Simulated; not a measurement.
Here is the system:

NbC (rock salt)

```
NbC
1.0
    0.00000     4.48187     4.48187
    2.24093     2.24093     4.48187
    2.24093     2.24093     0.00000
C Nb
2 2
Direct
  0.00000   0.00000   0.00000
  0.50000   0.00000   0.00000
  0.00000   0.50000   0.50000
  0.50000   0.50000   0.50000
```

The atoms are displaced by Q × the pattern below (from a DFPT mode at X = (0.5, 0.5, 0.0), largest move 1; Q in Å), at fixed cell. (q is in reciprocal vectors of the primitive cell; the cell shown is doubled to hold the pattern.)

```tsv
atom	x	y	z
C1	0.000	0.000	1.000
C2	0.000	0.000	-1.000
Nb3	0.000	0.000	-0.012
Nb4	0.000	0.000	0.012
```

The numbers are results of r2SCAN (plane waves to 500 eV, PAW, scalar-relativistic), not measurements. k mesh 18×18×18 (Γ-centred), Fermi-Dirac smearing 0.05 eV. Energies are smeared free energies. With partly filled bands, energies and forces of such displacements shift with the k mesh and the smearing. NbC is run without spin polarisation. NbC was relaxed with its symmetry unable to fall. The zero of ΔE is the undisplaced structure.

The scan covers Q from -0.180 to 0.180 Å in 13 points.

**Question.** Which space group does the distorted structure have?

**Answer.** P4/nmm (No. 129), lowered from Fm-3m.

**Question.** Is this a single well or a double well?

**Answer.** A single well with its minimum at or next to zero displacement.

**Question.** What is the energy change at Q = 0.180 Å?

**Answer.** 488 meV/cell.

**Question.** What harmonic wavenumber does the curvature at Q = 0 give?

**Answer.** 580 cm⁻¹.

(For displaced atoms, the force is minus the slope of the energy, and its curvature is a force constant, which sets phonon frequencies.)
